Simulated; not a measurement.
Input:

Input:
```yaml
crystal:
  lattice:
    - [3.2430886807, -5.8897180435, 0.0]
    - [3.2430886807, 5.8897180435, 0.0]
    - [0.0, 0.0, 6.5204966707]
  atoms:
    - { symbol: Sn, position: [0.4672356775, 0.2063447756, 0.8328977959] }
    - { symbol: Sn, position: [0.5327643225, 0.7936552244, 0.8328977959] }
    - { symbol: Sn, position: [0.2063447756, 0.4672356775, 0.1671022041] }
    - { symbol: Sn, position: [0.7936552244, 0.5327643225, 0.1671022041] }
    - { symbol: Sn, position: [0.0327643225, 0.2936552244, 0.6671022041] }
    - { symbol: Sn, position: [0.9672356775, 0.7063447756, 0.6671022041] }
    - { symbol: Sn, position: [0.2936552244, 0.0327643225, 0.3328977959] }
    - { symbol: Sn, position: [0.7063447756, 0.9672356775, 0.3328977959] }
    - { symbol: Au, position: [0.0, 0.0, 0.0] }
    - { symbol: Au, position: [0.5, 0.5, 0.5] }
kpoints:
  mp_grid: { grid: [7, 7, 7] }
basis: { xc_grid: 2 }
hamiltonian:
  xc: pbesol
  pseudopotentials: { paw: { folder: ./paw }, kind: paw }
scf:
  occupations: { method: gaussian, width: 0.1 }
relax:
  f_tol: 0.002
  max_steps: 60
  cell: { stress_tol: 0.008 }
output: { eigenvalues: true }
```

Output (shortened):

```
Pseudopotential: Sn, paw, valence charge 14
Pseudopotential: Au, paw, valence charge 19
Functional definition: PBEsol
Crystal: 10 atoms, lattice volume = 249.094 Å³
Basis set: ecut = 420 eV, 4861 PW (Γ), exchange–correlation on 90×90×90 points (8 copies of the dense FFT grid, shifted against one another)
Bands: 90, of which v1, the nominal top of the filled ones, is band 75 counted from 1 (74 counted from 0)
Symmetry: 8 space group operations
Space group: Ccce (ITA 68), of the structure as read, at distance tolerance 6.3e-5 Å
k-points: 64 of 343
SCF 1 converged in 11 iterations: F = -73617.553726 eV  dr2 = 2.10e-8
relax step   1: F+E_penalty+E_count = -73617.55372552 eV  Δ(F+E_penalty+E_count) = +0.000e0 eV  max|allowed force component| = 1.571e-2 eV/Å  Δτ_max = 0.0000 Å  P = +0.014 GPa  Ω = 249.094 Å³  (11 SCF iters, dr2 threshold 1.00e-7 eV, accepted)
Crystal: 10 atoms, lattice volume = 248.679 Å³
Basis set: ecut = 420 eV, 4845 PW (Γ), exchange–correlation on 90×90×90 points (8 copies of the dense FFT grid, shifted against one another)
SCF 2 converged in 5 iterations: F = -73617.560111 eV  dr2 = 3.44e-7
relax step   2: F+E_penalty+E_count = -73617.56011131 eV  Δ(F+E_penalty+E_count) = -6.386e-3 eV  max|allowed force component| = 1.620e-2 eV/Å  Δτ_max = 0.0065 Å  P = +0.044 GPa  Ω = 248.679 Å³  energy of the carried Pulay correction = +3.936e-5 eV  (5 SCF …
Crystal: 10 atoms, lattice volume = 248.891 Å³
Basis set: ecut = 420 eV, 4837 PW (Γ), exchange–correlation on 90×90×90 points (8 copies of the dense FFT grid, shifted against one another)
SCF 3 converged in 7 iterations: F = -73617.561022 eV  dr2 = 6.63e-9
relax step   3: F+E_penalty+E_count = -73617.56102178 eV  Δ(F+E_penalty+E_count) = -9.105e-4 eV  max|allowed force component| = 1.775e-2 eV/Å  Δτ_max = 0.0112 Å  P = +0.003 GPa  Ω = 248.891 Å³  energy of the carried Pulay correction = +1.930e-5 eV  (7 SCF …
Crystal: 10 atoms, lattice volume = 248.930 Å³
SCF 4 converged in 6 iterations: F = -73617.561272 eV  dr2 = 1.16e-8
relax step   4: F+E_penalty+E_count = -73617.56127155 eV  Δ(F+E_penalty+E_count) = -2.498e-4 eV  max|allowed force component| = 4.616e-3 eV/Å  Δτ_max = 0.0040 Å  P = -0.038 GPa  Ω = 248.930 Å³  energy of the carried Pulay correction = +1.561e-5 eV  (6 SCF …
Crystal: 10 atoms, lattice volume = 248.752 Å³
SCF 5 converged in 6 iterations: F = -73617.561308 eV  dr2 = 2.81e-10
relax step   5: F+E_penalty+E_count = -73617.56130763 eV  Δ(F+E_penalty+E_count) = -3.608e-5 eV  max|allowed force component| = 1.101e-3 eV/Å  Δτ_max = 0.0007 Å  P = +0.020 GPa  Ω = 248.752 Å³  energy of the carried Pulay correction = +3.246e-5 eV  (6 SCF …
Crystal: 10 atoms, lattice volume = 248.819 Å³
SCF 6 converged in 6 iterations: F = -73617.561307 eV  dr2 = 6.17e-11
relax step   6: F+E_penalty+E_count = -73617.56130695 eV  Δ(F+E_penalty+E_count) = +6.809e-7 eV  max|allowed force component| = 2.858e-5 eV/Å  Δτ_max = 0.0002 Å  P = +0.000 GPa  Ω = 248.819 Å³  energy of the carried Pulay correction = +2.611e-5 eV  (6 SCF …
Crystal: 10 atoms, lattice volume = 248.819 Å³
SCF 7 converged in 6 iterations: F = -73617.561291 eV  dr2 = 6.41e-13
relax step   7: F+E_penalty+E_count = -73617.56129127 eV  Δ(F+E_penalty+E_count) = +1.567e-5 eV  max|allowed force component| = 3.367e-5 eV/Å  Δτ_max = 0.0000 Å  P =  0.000 GPa  Ω = 248.819 Å³  stress off target by 1.09e-3 GPa  SCF on the basis re-selected at …
SCF converged after 6 iterations
Stability not checked: this state was not tested for a lower state beside it, because too few of the mixer's solves of this state at the end of the SCF gave a …
Free energy (F): -73617.561291 eV
Harris-Foulkes:  -73617.561291 eV  (|F-HF|=0.00e0)
Internal energy: -73617.538435 eV  (E = F + TS)
E sigma→0 (E₀):  -73617.549863 eV
Entropy (-TS):   -0.022856 eV (-2.286 meV/atom)
Fermi energy:    12.363287 eV
--- Per-component energies (eV) ---
  E_band       = -1254.987371
  E_kinetic    = 2498.032077
  E_local      = -13116.817035  (includes V_loc(G=0)·N_el)
  E_nonlocal   = 1374.215309
  E_hartree    = 6267.983069
  E_xc         = -1429.509735
  E_vxc        = -1169.820941  (∫ρ·V_xc dr)
  E_paw        = -53542.390415  (= ΣΔE_a)
  E_vpaw       = -3376.568476  (= ΣTr[D̂ρ^β])
  E_aug_tail   = 0.005596  (compensation charges beyond the density's cutoff)
  E_ewald      = -15671.955071
  E_core_change = 2.897770  (= ΣΔE_core)
  E_smearing   = -0.022856  (= −TS)
  E_closure    = 0.000000  (closes the sum)
  Σ components = -73617.561291   (vs F -73617.561291, Δ=0.00e0)
--- Forces (eV/Å), atoms counted from 1 ---
  atom   1  Sn     0.00001641    -0.00000530     0.00003367
  atom   2  Sn    -0.00001641     0.00000530     0.00003367
  atom   3  Sn     0.00001641     0.00000530    -0.00003367
  atom   4  Sn    -0.00001641    -0.00000530    -0.00003367
  atom   5  Sn    -0.00001641     0.00000530    -0.00003367
  atom   6  Sn     0.00001641    -0.00000530    -0.00003367
  atom   7  Sn    -0.00001641    -0.00000530     0.00003367
  atom   8  Sn     0.00001641     0.00000530     0.00003367
  atom   9  Au     0.00000000     0.00000000     0.00000000
  atom  10  Au     0.00000000     0.00000000     0.00000000
  max |Σ_I F_I| component: 2.60e-17 eV/Å
--- Stress (GPa, compression-positive) ---
        0.000560       0.000000       0.000000
        0.000000      -0.001094       0.000000
        0.000000       0.000000       0.000382
  P = ⅓ Tr σ = -0.0001 GPa (-0.001 kbar)
--- Band table (eV; the first three rows and the last of 64) ---
  k-point 0: bands = ["-94.3391", "-94.3391", "-45.6541", "-45.6540", "-45.6393", "-45.6392", "-45.5766", "-45.5766", "-9.2736", "-9.2730", "-9.2465", "-9.2208", "-9.2141", "-9.2132", "-9.2117", "-9.1981", "-9.1886", "-9.1885", "-9.1871", "-9.1853", …
  k-point 1: bands = ["-94.3391", "-94.3391", "-45.6541", "-45.6540", "-45.6393", "-45.6392", "-45.5766", "-45.5766", "-9.2742", "-9.2733", "-9.2440", "-9.2226", "-9.2184", "-9.2159", "-9.2101", "-9.2015", "-9.1952", "-9.1852", "-9.1830", "-9.1780", …
  k-point 2: bands = ["-94.3391", "-94.3391", "-45.6541", "-45.6540", "-45.6393", "-45.6393", "-45.5766", "-45.5766", "-9.2752", "-9.2742", "-9.2376", "-9.2269", "-9.2259", "-9.2185", "-9.2102", "-9.2078", "-9.1963", "-9.1822", "-9.1817", "-9.1667", …
  k-point 63: bands = ["-94.3391", "-94.3391", "-45.6541", "-45.6540", "-45.6393", "-45.6393", "-45.5766", "-45.5766", "-9.2636", "-9.2560", "-9.2382", "-9.2366", "-9.2063", "-9.2051", "-9.1914", "-9.1881", "-9.1814", "-9.1787", "-9.1700", "-9.1621", …
--- Relaxed structure (6 steps of the walk, 6 accepted, 1 SCFs on fresh bases) ---
  F+E_penalty+E_count = -73617.56129127 eV   max|allowed force component| = 3.367e-5 eV/Å   (the final SCF, on the basis selected at the relaxed cell)
  cell:  # Å, volume = 248.8188 Å³
    - [3.275516269529879, -5.816576245520174, 0.0]
    - [3.275516269529879, 5.816576245520174, 0.0]
    - [0.0, 0.0, 6.52989114656839]
  atoms:
    - { symbol: Sn, position: [0.4688053748841514, 0.2083846598264473, 0.8337951309029584] }
    - { symbol: Sn, position: [0.5311946251158488, 0.7916153401735528, 0.8337951309029584] }
    - { symbol: Sn, position: [0.2083846598264473, 0.4688053748841514, 0.16620486909704174] }
    - { symbol: Sn, position: [0.7916153401735528, 0.5311946251158488, 0.16620486909704174] }
    - { symbol: Sn, position: [0.031194625115848612, 0.29161534017355273, 0.6662048690970416] }
    - { symbol: Sn, position: [0.9688053748841512, 0.7083846598264469, 0.6662048690970416] }
    - { symbol: Sn, position: [0.29161534017355273, 0.031194625115848612, 0.33379513090295826] }
    - { symbol: Sn, position: [0.7083846598264469, 0.9688053748841512, 0.33379513090295826] }
    - { symbol: Au, position: [0.0, 0.0, 0.0] }
    - { symbol: Au, position: [0.5, 0.5, 0.5] }
```

Cost: around 9 core-minutes (rough) on shared cores.

The workflow started from a Materials Project entry (that database holds measured and hypothetical structures alike); the Crystallography Open Database copy checked does not list it. COD files the formula under space group No. 41. Whether it is the stable phase at ambient conditions was not checked. The cell was relaxed with PBEsol under the symmetry of its start; its stability against distortions is not shown here. Scalar-relativistic: spin–orbit coupling is off unless named, which matters more the heavier the elements.

Potentials: the earlier of the program's two PAW sets. The files were generated under PBE; for other functionals the program regenerates the frozen cores, and for LDA and PBEsol the local potential too.

The program is a plane-wave DFT code.
